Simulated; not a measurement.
PbS (rock salt)

```
PbS
1.0
    0.00000     6.00918     6.00918
    3.00459     3.00459     6.00918
    3.00459     3.00459     0.00000
Pb S
2 2
Cartesian
  0.00000   0.00000   0.00000
  3.00459   6.00918   9.01377
  3.00459   9.01377   9.01377
  3.00459   6.00918   6.00918
```

The atoms are displaced by Q × the pattern below (from a DFPT mode at X = (0.5, 0.5, 0.0), largest move 1; Q in Å), at fixed cell. It is one choice among 2 degenerate patterns. (q is in reciprocal vectors of the primitive cell; the cell shown is doubled to hold the pattern.)

| atom | x | y | z |
|---|---|---|---|
| Pb1 | 0.000 | 1.000 | 0.000 |
| Pb2 | 0.000 | -1.000 | 0.000 |
| S3 | 0.000 | 0.088 | 0.000 |
| S4 | 0.000 | -0.088 | 0.000 |

All values below come from PBE (plane waves to 420 eV, PAW, scalar-relativistic). k mesh 10×10×10 (Γ-centred), Fermi-Dirac smearing 0.05 eV. E stands for the smeared free energy. PbS was relaxed with its symmetry unable to fall. Spin-orbit coupling is left out, though Pb is heavy. The relaxation of PbS began in P3_121 and ended in this group. The zero of ΔE is the undisplaced structure.

```json
[
 {"Q (Å)": "-0.1000", "ΔE (meV/cell)": "10.8"},
 {"Q (Å)": "-0.0833", "ΔE (meV/cell)": "7.3"},
 {"Q (Å)": "-0.0667", "ΔE (meV/cell)": "withheld"},
 {"Q (Å)": "-0.0500", "ΔE (meV/cell)": "2.5"},
 {"Q (Å)": "-0.0333", "ΔE (meV/cell)": "1.1"},
 {"Q (Å)": "-0.0167", "ΔE (meV/cell)": "0.3"},
 {"Q (Å)": "0.0000", "ΔE (meV/cell)": "0.0"},
 {"Q (Å)": "0.0167", "ΔE (meV/cell)": "0.3"},
 {"Q (Å)": "0.0333", "ΔE (meV/cell)": "1.1"},
 {"Q (Å)": "0.0500", "ΔE (meV/cell)": "2.5"},
 {"Q (Å)": "0.0667", "ΔE (meV/cell)": "withheld"},
 {"Q (Å)": "0.0833", "ΔE (meV/cell)": "7.3"},
 {"Q (Å)": "0.1000", "ΔE (meV/cell)": "10.8"}
]
```

Question: Fit an even polynomial form (powers 2, 4) to the given rows and predict ΔE at Q = -0.0667.

Answer: Least squares on the 11 given rows: ΔE = (982.0)·Q² + (9846)·Q⁴, in meV/cell with Q in Å; root-mean-square residual 0.01 meV/cell. At -0.0667 the fit gives 4.6 meV/cell; the calculation gives 4.6 meV/cell, the same to the digits shown. The quadratic term alone would give 4.4 meV/cell.

(For displaced atoms, the force is minus the slope of the energy, and its curvature is a force constant, which sets phonon frequencies.)
